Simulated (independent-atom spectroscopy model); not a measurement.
# Electron backscattering and penetration of DyCrTeO₆

Material: DyCrTeO₆, density 6.619 g/cm³ (from a DFT-relaxed cell). Monte Carlo simulation with 6000 electron tracks, free-atom Dirac elastic cross sections and the Joy-Luo stopping power; no straggling, secondaries or channelling.

Beam tilt 0° from the normal.

```tsv
beam (keV)	backscatter coefficient	mean exit energy / beam energy	depth holding 99 % of tracks (nm)	median deposition depth (nm)	radius holding 90 % of exits (nm)
10	0.34	0.71	470	140	250
15	0.35	0.71	900	270	490
25	0.34	0.72	2100	620	1100
```

Run: 1.6 s of CPU time on 1 thread of Intel(R) Xeon(R) Processor @ 2.60GHz (shared host), peak memory 0.87 GiB.
